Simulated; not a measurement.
## YMg3 under strains and displacements

These are results of DFT PBEsol, scalar-relativistic, plane waves, PAW, not measurements.

Plane waves to 420 eV, a k mesh through Γ of 10×10×10 on the computed 4-atom cell and Gaussian smearing (0.10 eV); no spin polarisation.

Reference cell:

```
CELL_PARAMETERS angstrom
0.00000 3.64978 3.64978
3.64978 0.00000 3.64978
3.64978 3.64978 0.00000
ATOMIC_POSITIONS crystal
Y 0.00000 0.00000 0.00000
Mg 0.25000 0.25000 0.25000
Mg 0.50000 0.50000 0.50000
Mg 0.75000 0.75000 0.75000
```

Each variant moves atoms of this cell by the vectors given, if any (Å), and then applies a symmetric strain (tensor components, Cartesian axes). The reference cell isn't relaxed at this level. Energies are per atom at zero smearing, counted from the lowest variant. Pressure is positive in compression.

1. strain (xx yy zz yz xz xy, %) 3.70 3.70 3.70 0.00 0.00 0.00
2. strain (xx yy zz yz xz xy, %) 0.71 0.71 0.71 0.00 0.00 0.00
3. strain (xx yy zz yz xz xy, %) -1.29 -1.29 -1.29 0.00 0.00 0.00
4. strain (xx yy zz yz xz xy, %) 4.90 4.90 4.90 0.00 0.00 0.00
5. strain (xx yy zz yz xz xy, %) 1.84 -4.16 -4.16 -2.67 -1.09 1.09; moves: Y1 (-0.177, 0.121, -0.121); Mg2 (-0.169, -0.110, 0.110); Mg3 (0.357, 0.041, -0.041); Mg4 (-0.010, -0.051, 0.051)
6. strain (xx yy zz yz xz xy, %) -2.58 0.08 -3.26 0.00 -0.67 0.00; moves: Y1 (0.000, -0.044, 0.000); Mg2 (0.000, 0.025, 0.000); Mg3 (0.000, 0.030, 0.000); Mg4 (0.000, -0.010, 0.000)

```
result  ΔE (meV/atom) P (GPa) largest force (eV/Å)
     A            0.0     0.94                  0.00
     B            8.3     1.94                  0.34
     C            3.1    -1.51                  0.00
     D           72.6    -5.02                  0.00
     E           45.0    -4.20                  0.00
     F          194.7     5.19                  1.78
```

(1) Which variant gave which result?

## Answers

(1) A is 3, B is 6, C is 2, D is 4, E is 1, F is 5. The pressure falls as the cell grows: from the smallest volume to the largest the variants are 5, 6, 3, 2, 1, 4.

Time and hardware: 6 timed runs behind this (PBEsol single point; inputs of 4 atoms) needed 9.1 s to 1.9 min of wall time each (median 11 s), on one thread (processor not recorded). The program was a development build.
